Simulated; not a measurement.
The relaxed structure here is a generated cell of BN: the first start was made by placing the elements on the sites of a structure type, and the end was not matched to a known phase here, so it may be hypothetical. Known forms of BN include space group No. 186, 194, 216.

The end point of a relaxation of BN. Space group P4₂/mcm (No. 132). The numbers are results of r2SCAN (plane waves to 500 eV, PAW, scalar-relativistic), not measurements.

```cif
data_B4N4
_chemical_formula_sum 'B4 N4'
_space_group_name_H-M_alt 'P42/mcm'
_space_group_IT_number 132
_space_group_name_Hall '-P 4c 2c'
_cell_length_a 3.57029
_cell_length_b 3.57029
_cell_length_c 4.36962
_cell_angle_alpha 90.000
_cell_angle_beta 90.000
_cell_angle_gamma 90.000
loop_
_atom_site_label
_atom_site_type_symbol
_atom_site_symmetry_multiplicity
_atom_site_Wyckoff_symbol
_atom_site_fract_x
_atom_site_fract_y
_atom_site_fract_z
_atom_site_occupancy
B1 B 2 a 0.00000 0.00000 0.00000 1
B2 B 2 d 0.50000 0.50000 0.25000 1
N1 N 4 i 0.27216 0.27216 0.00000 1
```

```yaml
volume_per_atom: 6.96 Å³
band_gap: no gap (metallic)
Density of states at the Fermi level: about 0.12 states/eV/atom (0.05 eV Fermi–Dirac broadening, 13×13×11 k-mesh)
shortest_distances: B–N 1.37 Å; B–B 2.18 Å; N–N 2.30 Å
k-mesh: 13×13×11
```

Band energies at high-symmetry points (eV from the Fermi level; labels of this space group; no spin-orbit coupling), from −5 eV up to 5.0 eV:

| point | energies |
|---|---|
| Γ | -3.02 -2.90 -1.67 -1.67 -1.17 0.45 0.45 4.57 |
| X | -4.63 -3.90 -3.72 -3.21 -2.84 0.78 |
| M | 0.00 0.48 1.89 |
| Z | -4.44 -4.44 -2.03 -2.03 2.25 2.25 2.94 2.94 |
| R | -3.74 -3.74 -2.79 -2.79 2.91 2.91 |
| A | -3.28 -3.28 0.25 0.25 0.94 0.94 |

No spin polarisation in the result.

The run could not lose the symmetry of its start: the end is stationary, and may be a saddle point rather than a minimum.

It was reached from a disturbed copy of a P4₂/mmc (No. 131) cell, against which it lies -0.77 eV/atom.
